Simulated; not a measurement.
K₂O:
```cif
data_K8O4
_chemical_formula_sum 'K8 O4'
_space_group_name_H-M_alt 'Fm-3m'
_space_group_IT_number 225
_space_group_name_Hall '-F 4 2 3'
_cell_length_a 6.33544
_cell_length_b 6.33544
_cell_length_c 6.33544
_cell_angle_alpha 90.000
_cell_angle_beta 90.000
_cell_angle_gamma 90.000
loop_
_atom_site_label
_atom_site_type_symbol
_atom_site_symmetry_multiplicity
_atom_site_Wyckoff_symbol
_atom_site_fract_x
_atom_site_fract_y
_atom_site_fract_z
_atom_site_occupancy
K1 K 8 c 0.25000 0.25000 0.25000 1
O1 O 4 a 0.00000 0.00000 0.00000 1
```
(The calculation used a cell of 3 atoms; values per cell refer to that cell.)

Relaxed with PBEsol.

### Question
Which orbitals make up the states near the band edges in PBEsol (plane waves, PAW)?

### Answer
Top 1 eV of the valence band: O 2p 89 %. Bottom 1 eV of the conduction band: K 4s 67 %, O 2p 11 %, O 2s 10 %, outside the projected shells 6 %. Projections are on Löwdin-orthogonalised atomic valence shells; empty p or d shells of many metals are not among them.

### Question
Tabulate the density of states.

### Answer
States/eV per cell of 3 atoms, in 0.25 eV bins, energy from the valence-band maximum.

```
E (eV)  total  O 2p  K 4s  K 3p
------  -----  ----  ----  ----
-7.85    0.00  0.00  0.00  0.00
-7.60    0.00  0.00  0.00  0.00
-7.35    0.00  0.00  0.00  0.00
-7.10    0.00  0.00  0.00  0.00
-6.85    0.00  0.00  0.00  0.00
-6.60    0.00  0.00  0.00  0.00
-6.35    0.00  0.00  0.00  0.00
-6.10    0.00  0.00  0.00  0.00
-5.85    0.00  0.00  0.00  0.00
-5.60    0.00  0.00  0.00  0.00
-5.35    0.00  0.00  0.00  0.00
-5.10    0.00  0.00  0.00  0.00
-4.85    0.00  0.00  0.00  0.00
-4.60    0.00  0.00  0.00  0.00
-4.35    0.00  0.00  0.00  0.00
-4.10    0.00  0.00  0.00  0.00
-3.85    0.00  0.00  0.00  0.00
-3.60    0.00  0.00  0.00  0.00
-3.35    0.00  0.00  0.00  0.00
-3.10    0.00  0.00  0.00  0.00
-2.85    0.00  0.00  0.00  0.00
-2.60    0.00  0.00  0.00  0.00
-2.35    0.00  0.00  0.00  0.00
-2.10    0.00  0.00  0.00  0.00
-1.85    0.00  0.00  0.00  0.00
-1.60    0.00  0.00  0.00  0.00
-1.35    0.00  0.00  0.00  0.00
-1.10    0.00  0.00  0.00  0.00
-0.85    1.00  0.78  0.15  0.00
-0.60    5.28  4.29  0.67  0.05
-0.35    9.65  8.75  0.31  0.11
-0.10    8.06  7.55  0.05  0.11
0.15     0.00  0.00  0.00  0.00
0.40     0.00  0.00  0.00  0.00
0.65     0.00  0.00  0.00  0.00
0.90     0.00  0.00  0.00  0.00
1.15     0.00  0.00  0.00  0.00
1.40     0.00  0.00  0.00  0.00
1.65     0.00  0.00  0.00  0.00
1.90     0.01  0.00  0.01  0.00
2.15     0.06  0.00  0.04  0.00
2.40     0.10  0.01  0.07  0.00
2.65     0.15  0.02  0.10  0.00
2.90     0.21  0.03  0.13  0.00
3.15     0.33  0.05  0.19  0.01
3.40     2.48  0.13  0.74  0.02
3.65     3.88  0.41  1.72  0.06
3.90     0.78  0.10  0.42  0.01
4.15     0.00  0.00  0.00  0.00
4.40     0.00  0.00  0.00  0.00
4.65     0.00  0.00  0.00  0.00
4.90     0.00  0.00  0.00  0.00
5.15     0.29  0.00  0.04  0.00
5.40     1.11  0.02  0.14  0.00
5.65     1.99  0.04  0.29  0.01
5.90     2.05  0.06  0.46  0.01
6.15     3.32  0.11  0.98  0.02
6.40     4.30  0.12  1.24  0.01
6.65     4.47  0.08  0.65  0.01
```

The PBEsol relaxation kept the symmetry of its start; of distortions, only those at the zone centre were tested.

Potentials: the later of the program's two PAW sets.
